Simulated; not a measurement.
Clean, relaxed (110) surface of Hf$_{2}$Si, space group I4/mcm (No. 140) (top face towards +c; atoms held fixed, by place in the list: 1, 2, 3, 4):

```xyz
10
Lattice="5.1932 0.0000 0.0000 -2.5966 4.6554 0.0000 0.0000 0.0000 23.3891" Properties=species:S:1:pos:R:3 pbc="T T T"
Hf    0.0000    2.3277    8.5000
Si    3.8949    0.0000    9.3669
Si    1.2983    0.0000    9.3669
Hf    2.5966    2.3277   10.2337
Hf   -0.0014    0.8555   11.6910
Hf    0.0014    3.8000   11.6910
Hf    2.5966    2.3277   13.1835
Si    1.2983    0.0000   14.0242
Si    3.8949    0.0000   14.0231
Hf    0.0000    2.3277   14.6614
```

Level of theory: DFT PBE, scalar-relativistic, plane waves, PAW. Cutoff 420 eV; k points 7×6×1 on the computed 10-atom cell (Γ-centred); Gaussian smearing, width 0.10 eV; no spin polarisation. A dipole correction removes the field between periodic images along c.

Al (atom) is put at the top (Hf) at (0.25, 0.50) site, one adsorbate per 24.2 Å², and relaxed. E_ads counts from the clean slab and the free adsorbate (spin-polarised where it has unpaired electrons); negative means bound. Heights count from the highest slab atom after relaxation. Bonded neighbours lie within 1.25 times the sum of covalent radii (1.35 for H) and, on that scale, within 12 % of the closest. With the adsorbate the cell is lengthened along c to keep the vacuum.

(1) How strongly does it bind, and where does its anchoring atom end?

(2) How high does its anchoring atom sit over the highest slab atom, and what is the shortest contact with the surface?

(3) The clean face has a work function of 3.19 eV. How does the adsorbate change it?

Each end is the local minimum or symmetric point that its start leads to. The slab is only 6.4 Å thick, so the energies aren't converged with thickness.

The adsorbed runs have no spin polarisation, so weakly bound open-shell ends lie too high.

## Answers

(1) -1.25 eV; at (0.25, 0.50), 1 bonded neighbour (Hf).

(2) 2.85 Å; Al–Hf 2.85 Å.

(3) By +0.42 eV.

Wall-clock times, where recorded: PBE cell relaxation (6 atoms), 2 min on 2 threads of Arm Neoverse V2; PBE single point, 9.5 min on 4 threads (processor not recorded); PBE relaxation (2 runs, 10 to 11 atoms), 11 to 16 min each on one thread of Intel Xeon Platinum 8259CL (Skylake/Cascade Lake). Launch command of the longest: `dft run input.yaml --threads 1 --pin off --max-ram 2560MiB --backend cpu --events-out ev --progress --plain --runs-dir out`. The times give a sense of scale, and aren't a controlled comparison. Some hosts were shared, so the times are rough. The program was a development build.
